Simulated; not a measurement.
Li:
Space group P6₃/mmc (No. 194); a = b = 2.991 Å, c = 4.895 Å, α = β = 90.00°, γ = 120.00°

```tsv
atom	site	symmetry	x	y	z
Li	2c	-6m2	0.3333	0.6667	0.2500
```

Relaxed with LDA.

### Question
Decompose the optical modes at the zone centre into irreducible representations, and say which are infrared and Raman allowed.

### Answer
Point group 6/mmm: Γ_opt = B1g + E2g. Infrared: none. Raman: E2g.

### Question
Assign frequencies (DFPT, the unnamed program at the LDA level (PAW)).

### Answer
E2g 125, B1g 329 cm⁻¹.

Subscripts of B labels follow the axes of the standard setting.

Space group P6_3/mmc (hcp (Mg type)). The first step of the workflow began from a Materials Project structure, measured or hypothetical; the Crystallography Open Database files this formula in space group No. 194, but the cells were not matched. It is not the phase usual at ambient conditions (space group No. 229). Symmetry was held in the LDA relaxation; of distortions, only those at the zone centre were tested. As this level gives no gap, phonon frequencies hold no LO–TO term and depend on the k-mesh and smearing (Fermi–Dirac, 0.1 eV here). Axis ratios of metals converge slowly with the k-mesh, so a and c are less sure than the volume.

Potentials: the later of the program's two PAW sets.
